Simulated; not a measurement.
Input, command and steps of a relaxation.

```yaml
crystal:
  lattice:
    - [-2.2958474226, 3.4679972018, 4.0874894381]
    - [2.2958474226, -3.4679972018, 4.0874894381]
    - [2.2958474226, 3.4679972018, -4.0874894381]
  atoms:
    - { symbol: Ca, position: [0.7917520757, 0.5417520757, 0.25] }
    - { symbol: Ca, position: [0.2082479243, 0.4582479243, 0.75] }
    - { symbol: Au, position: [0.2012577229, 0.161243971, 0.0400137519] }
    - { symbol: Au, position: [0.6212302191, 0.161243971, 0.4599862481] }
    - { symbol: Au, position: [0.7987422771, 0.838756029, 0.9599862481] }
    - { symbol: Au, position: [0.3787697809, 0.838756029, 0.5400137519] }
basis:
  ecutwfc: 420
kpoints:
  mp_grid: { grid: [10, 10, 10] }
hamiltonian:
  xc: pbesol
scf:
  occupations: { method: gaussian, width: 0.1 }
output:
  forces: true
  stress: true
  eigenvalues: true
relax:
  adjacent_minimum: "off"
  f_tol: 0.005
  max_steps: 80
  cell: { stress_tol: 0.05 }
```

```bash
dft run input.yaml --threads 1 --pin off --max-ram 2560MiB --backend cpu --events-out ev --progress --plain --runs-dir out
```

Computed with DFT PBEsol, scalar-relativistic, plane waves, PAW.

Of 5 frames 4 are shown, positions in Å and forces in eV/Å; the SCF threshold varies from step to step. Steps run on the plane waves of an earlier cell, with a Pulay correction in the pressure. The basis is chosen afresh for the last frame, the zero of the energies, and at times for earlier ones too; energy and pressure can step there, also at an unchanged geometry. Where two frames share a geometry here, they differ by under 2 meV/atom and 0.3 GPa.

```xyz
6
Lattice="-2.2958 3.4680 4.0875 2.2958 -3.4680 4.0875 2.2958 3.4680 -4.0875" Properties=species:S:1:pos:R:3:forces:R:3 pbc="T T T" step=1 free_energy_over_end_meV_per_atom=0.34 pressure_GPa=-0.07
Ca    0.0000    1.7340    4.4288    0.0000    0.0000    0.0117
Ca    2.2958    1.7340   -0.3413    0.0000    0.0000   -0.0117
Au    0.0000    0.2775    1.3182    0.0000    0.0294    0.0064
Au    0.0000    3.1905    1.3182    0.0000   -0.0294    0.0064
Au    2.2958    3.1905    2.7693    0.0000   -0.0294   -0.0064
Au    2.2958    0.2775    2.7693    0.0000    0.0294   -0.0064
6
Lattice="-2.2907 3.4844 4.0734 2.2907 -3.4844 4.0734 2.2907 3.4844 -4.0734" Properties=species:S:1:pos:R:3:forces:R:3 pbc="T T T" step=2 free_energy_over_end_meV_per_atom=0.03 pressure_GPa=0.18
Ca    0.0000    1.7422    4.4292    0.0000    0.0000   -0.0046
Ca    2.2907    1.7422   -0.3558    0.0000    0.0000    0.0046
Au    0.0000    0.2944    1.3130    0.0000   -0.0013   -0.0164
Au    0.0000    3.1900    1.3130    0.0000    0.0013   -0.0164
Au    2.2907    3.1900    2.7604    0.0000    0.0013    0.0164
Au    2.2907    0.2944    2.7604    0.0000   -0.0013    0.0164
6
Lattice="-2.2931 3.4925 4.0748 2.2931 -3.4925 4.0748 2.2931 3.4925 -4.0748" Properties=species:S:1:pos:R:3:forces:R:3 pbc="T T T" step=3 free_energy_over_end_meV_per_atom=0.02 pressure_GPa=-0.10
Ca    0.0000    1.7463    4.4303    0.0000    0.0000   -0.0022
Ca    2.2931    1.7463   -0.3554    0.0000    0.0000    0.0022
Au    0.0000    0.2971    1.3125    0.0000   -0.0018   -0.0004
Au    0.0000    3.1955    1.3125    0.0000    0.0018   -0.0004
Au    2.2931    3.1955    2.7624    0.0000    0.0018    0.0004
Au    2.2931    0.2971    2.7624    0.0000   -0.0018    0.0004
6
Lattice="-2.2925 3.4899 4.0740 2.2925 -3.4899 4.0740 2.2925 3.4899 -4.0740" Properties=species:S:1:pos:R:3:forces:R:3 pbc="T T T" step=5 free_energy_over_end_meV_per_atom=0.00 pressure_GPa=0.00
Ca    0.0000    1.7450    4.4285    0.0000    0.0000   -0.0009
Ca    2.2925    1.7450   -0.3545    0.0000    0.0000    0.0009
Au    0.0000    0.2958    1.3123    0.0000    0.0000   -0.0002
Au    0.0000    3.1941    1.3123    0.0000    0.0000   -0.0002
Au    2.2925    3.1941    2.7616    0.0000    0.0000    0.0002
Au    2.2925    0.2958    2.7616    0.0000    0.0000    0.0002
```


Spin–orbit coupling is left out, which can shift energies with elements as heavy as these.

Time and hardware: a run of the PBEsol cell relaxation behind this (6 atoms in its input) needed 3.4 min on one thread of Intel Xeon Platinum 8488C (Sapphire Rapids), with a peak memory of 1.1 GiB. The host was shared, and the program was a development build.
